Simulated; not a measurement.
An input:

Input:
```yaml
crystal:
  lattice:
    - [0.0, 2.1649144316, 2.1649144316]
    - [2.1649144316, 0.0, 2.1649144316]
    - [2.1649144316, 2.1649144316, 0.0]
  atoms:
    - { symbol: O, position: [0.0, 0.0, 0.0] }
    - { symbol: Zn, position: [0.5, 0.5, 0.5] }
kpoints:
  mp_grid: { grid: [8, 8, 8] }
hamiltonian:
  xc: hse06
  pseudopotentials: { kind: paw }
scf:
  n_extra_bands: 6
  occupations: { method: fixed }
output:
  eigenvalues: true
  eigenstates:
    e_range: [-9.0, 9.1]
    kpoints:
      - [0.0, 0.0, 0.5]  # VBM
      - [0.0, 0.0, 0.0]  # CBM
      - [0.0, 0.0, 0.0]  # GAMMA
      - [0.5, 0.0, 0.5]  # X
      - [0.5, 0.5, 0.5]  # L
      - [0.5, 0.25, 0.75]  # W
      - [0.375, 0.375, 0.75]  # K
      - [0.625, 0.25, 0.625]  # U
```

Task: How many symmetry operations and irreducible k-points will the run report?

Result: 48 operations, 29 of 512 k-points.

Task: With a cutoff of 420 eV, how many plane waves at Γ?

Result: 411.

It took roughly 90 core-seconds on shared server cores.

The points marked VBM and CBM come from a semilocal run.

Space group Fm-3m (rock salt). This is a known high-pressure phase of the composition, computed here at zero pressure and temperature. The PBE relaxation kept the symmetry of its start; phonons on a q-mesh show no instability. The volume moved by 21 % from the start of the relaxation.

Potentials: the later of the program's two PAW sets.

The program is a plane-wave DFT code.
